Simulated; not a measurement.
# How far is this BP from the hull?

Level of theory: DFT PBE, scalar-relativistic, plane waves, PAW. Settings: cutoff 420 eV, Γ-centred meshes spaced at most about 0.3 Å⁻¹ (2π included), Gaussian smearing. No spin polarisation.

Formation energies are uncorrected and refer to the elements' standard structures at the same level. The references include black phosphorus.

Temperature and zero-point effects are left out. Weakly bound directions are ill-defined at this level, which has no dispersion term (Fmm2), and this can change margins and order among such cells. The reference form of P is held partly by dispersion forces, which this level lacks.

The competitors are the elements and 2 reference phases of this chemical system (from databases or known types: B6P, BP), relaxed at the same level; other known phases may be missing.

The candidate was reached from: 4-connected net, two elements alternating, changed on relaxing.

```
B P
1.0
     0.00000    4.59623    2.78328
     1.60719    0.00000    2.78328
     1.60719    4.59623    0.00000
B P
1 1
Direct
  0.08332 0.08332 0.91668
  0.41668 0.41668 0.58332
```

Problem. Where does it stand against these competitors?

Solution. Not the lowest form: another structure of the same formula lies lower. Its formation energy is -0.050 eV/atom. The lowest competing phase at this composition is this:

```tsv
phase	space group	source	share of atoms	ΔE_f (eV/atom)
BP	F-43m (No. 216)	Materials Project	1.0000	-0.429
```

The candidate lies 0.38 eV/atom above this phase. The candidate matches no cell in the subsets of the Crystallography Open Database and the Materials Project at hand. A phase this far over the hull is unlikely to be made.
